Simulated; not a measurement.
Here is the system:

Cu3N (ReO3 type, space group Pm-3m)

```yaml
crystal:
  lattice:
    - [3.78721, 0.00000, 0.00000]
    - [0.00000, 3.78721, 0.00000]
    - [0.00000, 0.00000, 3.78721]
  atoms:
    - { symbol: N, position: [0.00000, 0.00000, 0.00000] }
    - { symbol: Cu, position: [0.50000, 0.00000, 0.00000] }
    - { symbol: Cu, position: [0.00000, 0.00000, 0.50000] }
    - { symbol: Cu, position: [0.00000, 0.50000, 0.00000] }
```

This relaxed cell (volume V₀) is scaled evenly in all directions, its shape held. Symmetry pins the atoms to their sites.

Level of theory: r2SCAN (plane waves to 500 eV, PAW, scalar-relativistic). k mesh 9×9×9 (Γ-centred), Fermi-Dirac smearing 0.05 eV. E stands for the smeared free energy. Stress and pressure are positive under compression. Cu3N is run without spin polarisation. Cu3N was relaxed with its symmetry unable to fall. ΔE is measured from the relaxed starting cell.

The scan covers V/V₀ from 0.900 to 1.100 in 11 points.

Q: What is the fitted pressure derivative B₀′?

A: 4.7.

Q: What bulk modulus B₀ follows from a third-order Birch-Murnaghan fit?

A: 129 GPa.

(Under strain, the slope of the energy per volume gives the stress and its curvature an elastic modulus.)
